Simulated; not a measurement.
MgSe (rock salt, space group No. 225), the unnamed program at the PBE level (PAW): ε∞ = 6.62, cell volume 41.78 Å³. Infrared-active transverse modes:

```
ω_TO (cm⁻¹)  oscillator strength S_xx (e²/amu)
-----------  ---------------------------------
172.3                                   0.3317
```

Compute the static dielectric constant.

Each mode adds (4.921e7/V) S/ω²: 13.16. So ε0 = 19.8.

What LO frequency does the Lyddane–Sachs–Teller relation give?

ω_LO = ω_TO √(ε0/ε∞) = 298 cm⁻¹.

Space group Fm-3m (rock salt). Symmetry was held in the PBE relaxation; phonons on a q-mesh show no instability. Spin–orbit coupling is left out wherever it is not named.

Potentials: the later of the program's two PAW sets.
